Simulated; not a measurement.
BaClF:
```cif
data_Ba2Cl2F2
_chemical_formula_sum 'Ba2 Cl2 F2'
_space_group_name_H-M_alt 'P 1'
_space_group_IT_number 1
_cell_length_a 4.40473
_cell_length_b 4.40473
_cell_length_c 7.24070
_cell_angle_alpha 90.000
_cell_angle_beta 90.000
_cell_angle_gamma 90.000
loop_
_space_group_symop_operation_xyz
  'x, y, z'
loop_
_atom_site_label
_atom_site_type_symbol
_atom_site_fract_x
_atom_site_fract_y
_atom_site_fract_z
_atom_site_occupancy
Ba1 Ba 0.00000 0.50000 0.79609 1
Ba2 Ba 0.50000 0.00000 0.20391 1
Cl1 Cl 0.50000 0.00000 0.64950 1
Cl2 Cl 0.00000 0.50000 0.35050 1
F1 F 0.00000 0.00000 0.00000 1
F2 F 0.50000 0.50000 0.00000 1
```

Relaxed with r²SCAN.

Question: Tabulate the valence density and the electron localisation function along the shortest Ba–Cl contact (3.23 Å), DFT-r²SCAN with PAW potentials.

Answer: 

| distance from Ba (Å) | density (e/Å³) | ELF |
|---|---|---|
| 0.32 | 0.65 | 0.05 |
| 0.48 | 1.13 | 0.41 |
| 0.65 | 1.39 | 0.77 |
| 0.81 | 1.25 | 0.87 |
| 0.97 | 0.85 | 0.87 |
| 1.13 | 0.49 | 0.77 |
| 1.29 | 0.26 | 0.45 |
| 1.45 | 0.15 | 0.12 |
| 1.61 | 0.12 | 0.07 |
| 1.77 | 0.14 | 0.19 |
| 1.94 | 0.22 | 0.56 |
| 2.10 | 0.37 | 0.80 |
| 2.26 | 0.64 | 0.87 |
| 2.42 | 1.09 | 0.88 |
| 2.58 | 1.64 | 0.87 |
| 2.74 | 1.81 | 0.79 |
| 2.90 | 1.18 | 0.57 |

The density is the valence pseudo-density with augmentation charge, so density and ELF within about 1 Å of a nucleus are not all-electron values.

Space group P4/nmm. The first step of the workflow began from a Materials Project structure, measured or hypothetical; the Crystallography Open Database files this formula in space group No. 129, but the cells were not matched. Whether it is the stable phase at ambient conditions was not checked. Symmetry was held in the r²SCAN relaxation; its stability against distortions is not shown here. Scalar-relativistic: spin–orbit coupling is off unless named, which matters more the heavier the elements.

Potentials: the later of the program's two PAW sets.
